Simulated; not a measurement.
CaO (zinc blende, space group No. 216) at seven volumes, plane-wave PAW r²SCAN, scaled uniformly. One row is withheld.

| V (Å³/atom) | P (GPa) | gap on the k-mesh (eV) |
|---|---|---|
| 16.120 | 9.42 | 4.12 |
| 16.651 | 5.79 | 4.00 |
| 17.183 | 2.67 | 3.89 |
| 17.714 | 0.00 | 3.78 |
| 18.246 | -2.30 | 3.67 |
| 18.777 | ? | ? |
| 19.309 | -5.97 | 3.47 |

Task: Fit the shown pressures and predict the withheld one.

Result: P = (3/2)B₀(x^(7/2) − x^(5/2))[1 + (3/4)(B′ − 4)(x − 1)] with x = (V₀/V)^(2/3). Least squares on the six rows gives V₀ = 17.714 Å³/atom, B₀ = 82.5 GPa, B′ = 4.06. At V = 18.777, x = 0.9619 and P = -4.27 GPa. The run itself gave -4.27 GPa.

Task: Do the same for the gap.

Result: A parabola in y = ln(V/V₀) gives E_g = 3.78 + (-3.6)y + (0)y² eV; at y = 0.0583 that is 3.57 eV. The run gave 3.57 eV.

Space group F-43m (zinc blende). The start of the workflow was typed in or built on a structure type; neither database checked (COD, Materials Project) lists it. It is not the phase usual at ambient conditions (space group No. 225). The cell was relaxed with r²SCAN under the symmetry of its start; whether a distortion lowers the energy is not shown.

Potentials: the earlier of the program's two PAW sets. The files were generated under PBE; for other functionals the program regenerates the frozen cores, and for LDA and PBEsol the local potential too.
